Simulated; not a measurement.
## Polymorphs of Ba2AlO

Method: DFT PBE, scalar-relativistic, plane waves, PAW. All cells share a 420 eV cutoff and Γ-centred k meshes spaced at most about 0.3 Å⁻¹ (about 0.25 or finer for metals, 2π included). No spin polarisation.

Formation energies are uncorrected and refer to the elements' standard structures at the same level (O₂ as a molecule).

Temperature and zero-point effects are left out. Larger cells and other orderings weren't all tried, so the list isn't exhaustive. In P-3m1, P-4m2, P4/mmm at 25.7 Å³/atom, P4/mmm at 31.7 Å³/atom, I4/mmm an odd number of electrons in the primitive cell allows no gap without spin; a larger cell or a magnetic state could open one. A magnetic state wasn't ruled out in cells without spin, among them P-3m1, P-4m2, P4/mmm at 25.7 Å³/atom, P4/mmm at 31.7 Å³/atom, I4/mmm.

Invented guesses were relaxed alike, and ends that match in structure were merged. ΔE counts from the first row. Coordination counts Al or Ba atoms around O (for each partner element, those within 1.25 times its shortest distance or 1.15 times the sum of covalent radii, where it is the nearest in units of that sum or under 1.3). The ends were matched against large subsets of the Crystallography Open Database and the Materials Project, so a missing match doesn't prove that a structure is unreported.

```tsv
#	reached from	type and space group	atoms	Å³/atom	coordination	ΔE (meV/atom)	gap on mesh (eV)	in databases
1	CuNiSb2 type (P-3m1)	P-3m1 (No. 164)	4	28.9	O 6	0	0.00	no match
2	InGaSb2 type (P-4m2)	P-4m2 (No. 115)	4	36.1	O 4	89	0.00	no match
3	Ca2TlIn type (P4/mmm)	P4/mmm (No. 123)	4	25.7	O 8	110	0.00	no match
4	TbErTe2 type (P4/mmm)	P4/mmm (No. 123)	4	31.7	O 6	508	0.00	no match
5	random cell	I4/mmm (No. 139)	4	49.5	O 4	897	0.00	no match
```

The lowest: Space group P-3m1 (No. 164), trigonal, a = 3.909 Å, c = 8.747 Å. Around Ba lie 3 O at 2.76 Å, 3 Al at 3.59 Å and 9 Ba at 3.89–3.91 Å; around Al lie 6 Ba at 3.59 Å, 6 Al at 3.91 Å and 2 O at 4.37 Å; around O lie 6 Ba at 2.76 Å, 6 O at 3.91 Å and 2 Al at 4.37 Å. Its energy over the elements is −1.09 eV/atom. A negative formation energy is needed for stability but isn't enough: competing phases decide. An observed structure of this formula, if there is one, may be missing.

```cif
data_structure
_symmetry_space_group_name_H-M 'P 1'
_symmetry_Int_Tables_number 1
_cell_length_a 3.9087
_cell_length_b 3.9087
_cell_length_c 8.7471
_cell_angle_alpha 90.000
_cell_angle_beta 90.000
_cell_angle_gamma 120.000
_cell_volume 115.73
loop_
_atom_site_label
_atom_site_type_symbol
_atom_site_fract_x
_atom_site_fract_y
_atom_site_fract_z
_atom_site_occupancy
Ba1 Ba 0.33333 0.66667 0.18116 1
Ba2 Ba 0.66667 0.33333 0.81884 1
Al1 Al 0.00000 0.00000 0.50000 1
O1 O 0.00000 0.00000 0.00000 1
```

The second: Space group P-4m2 (No. 115), tetragonal, a = 4.095 Å, c = 8.605 Å. Around Ba lie 2 O at 2.54 Å, 2 Al at 3.47 Å and 8 Ba at 4.10–4.17 Å; Al has 4 Ba at 3.47 Å and 4 Al at 4.10 Å; O is surrounded by 4 Ba at 2.54 Å. Counting Al or Ba atoms around O, the first has O 6 and the second has O 4. Cells relaxed within their symmetry can be saddle points.

Space group P-4m2 (No. 115). a = 4.095 Å, b = 4.095 Å, c = 8.605 Å, α = 90.00°, β = 90.00°, γ = 90.00°
```json
{"atom": "Ba", "site": "2g", "symmetry": "2mm.", "x": "0.0000", "y": "0.5000", "z": "0.3253"}
{"atom": "Al", "site": "1a", "symmetry": "-4m2", "x": "0.0000", "y": "0.0000", "z": "0.0000"}
{"atom": "O", "site": "1c", "symmetry": "-4m2", "x": "0.5000", "y": "0.5000", "z": "0.5000"}
```

Some structure types and database cells were kept out of the candidates from the start, so a known form may be missing.
